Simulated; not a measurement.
Input deck for the program, then the block of the output on the nuclei.

The cell is a refined structure from the COD, relaxed with PBE at fixed cell and then changed (z compressed by 3 %, ions relaxed).

```yaml
crystal:
  lattice:
    - [3.7986, 0.0, 0.0]
    - [0.0, 3.7986, 0.0]
    - [0.0, 0.0, 4.695576]
  atoms:
    - { symbol: Sn, position: [0.5, 0.0, 0.2422836718] }
    - { symbol: Sn, position: [0.0, 0.5, 0.7577163282] }
    - { symbol: O, position: [0.0, 0.0, 0.0] }
    - { symbol: O, position: [0.5, 0.5, 0.0] }
kpoints:
  mp_grid: { grid: [12, 12, 10] }
scf:
  occupations: { method: fermi_dirac, width: 0.05 }
hamiltonian:
  xc: pbe
  pseudopotentials: { kind: paw }
output:
  forces: true
  stress: true
  populations: true
  efg:
    quadrupole_moments_barn: { Sn: -0.132, O: -0.02558 }
    contact_densities: true
  write_density: true
  write_potential: true
  elf: true
  volumetric_format: npy
relax:
  f_tol: 0.02
  max_steps: 60
```

The quadrupole moment typed for Sn is that of the 23.9 keV Mössbauer state of ¹¹⁹Sn; the ground state has I = 1/2 and no quadrupole moment.

```sh
dft run input.yaml --threads 1 --pin off --max-ram 3072MiB --backend cpu --events-out ev --progress --plain --runs-dir out
```

The run relaxes the ions first, and the block belongs to the relaxed positions.

Of the output, the block on the nuclei alone is shown; the set-up, the SCF iterations, energies, forces and stress are cut. One atom of each set with nearly equal values is shown.

```
--- PAW observables at the nuclei: V_zz in 10²¹ V/m², potentials from the cell's mean, atoms counted from 1 ---
  atom   1  Sn V_zz =   -17.316947   η = 0.0000   by run symmetry: allowed   C_q = +55.2713 MHz
            electrostatic potential = -8173.662317 V   contact ρ = 1236417.724759 e/Å³
  atom   3  O  V_zz =    +0.531321   η = 0.0000   by run symmetry: allowed   C_q = -0.3286 MHz
            electrostatic potential = -626.231561 V   contact ρ = 2159.192767 e/Å³
```

The relaxation (4 steps) took 32 s of wall time (32 s of CPU time) and 0.6 GiB at its peak, on 1 thread of Intel Xeon 6975P-C (Granite Rapids) (x86_64; 16 cores open to the job, memory cap 3.0 GiB, no GPU), a shared host with a load of 0.6 a core.

The run finds no gap above 0.1 eV (a metal, or nearly one), so the gradients can move by 10 % or more with the k-mesh. Without spin–orbit coupling (the program notes it for Sn) the gradients can shift by some per cent, and by up to a factor of two, as the program warns. Semilocal functionals make gaps too small and can close them, so the real compound need not be a metal.
